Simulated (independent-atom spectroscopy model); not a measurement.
# Simulated characterisation of IrF₄

Density 7.004 g/cm³ (from a DFT-relaxed cell); formula mass 268 g/mol; mass fractions Ir 71.7 %, F 28.3 %.

**Core-loss edges.** Simulated for a thin specimen: atoms × partial cross section (first Born approximation, Dirac-Hartree-Slater continuum), single scattering, no white lines or giant resonances. Listed are K, p, d and f edges from 35 to 3200 eV; where a pair is split by more than 0.35 of the window only the lower edge is given, and overlap of windows is ignored.

Conditions: 300 keV beam, collection semi-angle 50 mrad, window 200 eV.

```tsv
edge (eV)	assignment	relative intensity	cross section (b)
48	Ir O2,3	97.7	103000
61	Ir N6,7	100.0	106000
296	Ir N4,5	7.4	7840
496	Ir N3	1.8	1960
685	F K	7.1	1870
2040	Ir M5	0.66	700
2551	Ir M3	0.16	164
```

**X-ray optical constants.** With n = 1 − δ + iβ, δ and β are computed by summing Henke factors over the formula unit; they are rough near edges. The attenuation length counts photoabsorption alone, and no critical angle is given where β exceeds 0.3 δ.

```csv
hν (eV),δ,β,attenuation length (μm),critical angle (°)
387,3.855e-03,2.126e-03,0.120,–
524.9,2.388e-03,1.190e-03,0.158,–
587,1.988e-03,9.317e-04,0.180,–
935,1.019e-03,4.144e-04,0.255,–
1100,7.713e-04,2.490e-04,0.360,–
1253.6,6.035e-04,1.642e-04,0.479,1.99
4510.8,5.837e-05,9.249e-06,2.36,0.619
6930.3,2.475e-05,2.012e-06,7.08,0.403
9251.7,1.365e-05,7.127e-07,15.0,0.299
22162.9,2.485e-06,1.202e-07,37.0,0.128
```

The total electron density is 1.78 per Å³.

**X-ray fluorescence.** Simulated primary fluorescence of a thick homogeneous sample (Sherman equation, xraylib cascade cross sections); no secondary enhancement or detector response. Only a fixed set of main lines is modelled (Kα, Kβ; from Sc Lℓ, Lη, Lα, Lβ1-4,6,15, Lγ1-3; from Gd Mα and Mβ, which are rough), and Siegbahn partners within 80 eV are merged at their weighted mean. Lines under 1 keV or 0.3 % are left out.

Conditions: 22.163 keV photons, incidence 60°, take-off 40° from the surface.

```csv
energy (keV),assignment,relative intensity,depth (μm)
1.979,"Ir Mα1,2",1.9,0.87
2.052,Ir Mβ,0.74,0.81
8.041,Ir Lℓ,3.7,5.4
9.167,"Ir Lα1,2",100.0,7.0
9.650,Ir Lη,1.7,7.8
10.510,Ir Lβ4,11.6,9.1
10.525,Ir Lβ6,1.5,9.1
10.708,Ir Lβ1,78.2,9.4
10.868,Ir Lβ3,14.7,9.7
10.919,"Ir Lβ2,15",25.2,9.7
12.513,Ir Lγ1,10.5,6.5
12.841,Ir Lγ2,1.7,5.4
12.924,Ir Lγ3,2.2,5.4
```

The depth is the 1/e sampling depth of each line in this geometry.

**Photoelectron survey.** Peak areas are calculated for a homogeneous solid (computed cross sections, dipole angular factors, TPP-2M paths, tabulated binding energies of the elements, no chemical shifts). The TPP-2M gap parameter is set to 0, which shortens the paths if the solid is an insulator. At this photon energy non-dipole terms are ignored and TPP-2M is extrapolated. Listed are full shells bound by more than 14 eV, with kinetic energy above 150 eV and area above 1 % of the strongest (a doublet is listed only if both partners pass the cuts on binding and kinetic energy, and then whole if its stronger partner passes 1 %); Auger lines and the 2s levels of N, O and F are left out, and shallow levels are bands in real solids.

Conditions: photon energy 9251.7 eV, 60° between source and analyser.

```
binding energy (eV)  assignment  relative intensity
               48.0    Ir 5p3/2                 4.8
               60.8    Ir 4f7/2                 1.4
               63.0    Ir 5p1/2                 3.0
               63.8    Ir 4f5/2                 1.1
               95.2       Ir 5s                 3.2
              296.3    Ir 4d5/2                16.7
              311.9    Ir 4d3/2                12.9
              495.8    Ir 4p3/2                28.6
              577.8    Ir 4p1/2                16.8
              685.4        F 1s                14.8
              691.1       Ir 4s                15.3
             2040.0    Ir 3d5/2                69.8
             2116.0    Ir 3d3/2                53.2
             2551.0    Ir 3p3/2               100.0
             2909.0    Ir 3p1/2                54.9
             3174.0       Ir 3s                42.8
```
